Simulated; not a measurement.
MgSiN₂ in space group Pna2_1 (No. 33; N on 4a, N on 4a, Si on 4a, Mg on 4a), PBEsol in a plane-wave PAW code, all energies at zero smearing, with the estimated change up to a 700 eV cutoff added, with one set of potentials and settings (totals compare only within such a set). Cell of 16 atoms (8 N, 4 Si, 4 Mg): -13182.424 eV.

```tsv
element	reference phase	E (eV/atom)
N	P2_13, 8 atoms in the cell	-378.4882
Si	Fd-3m, 2 atoms in the cell	-621.4920
Mg	P6_3/mmc, 2 atoms in the cell	-1912.0511
```

Formation energy per atom, worked out: (-13182.424 − 8×(-378.4882) − 4×(-621.4920) − 4×(-1912.0511))/16 = -1.272 eV/atom (-123 kJ per mol of atoms), at 0 K, without zero-point energy or fitted corrections.

The PBEsol relaxation kept the symmetry of its start; of distortions, only those at the zone centre were tested. The references are the lowest solids computed at this level, not always the standard phases (solids in place of the gases).

Potentials: the later of the program's two PAW sets.
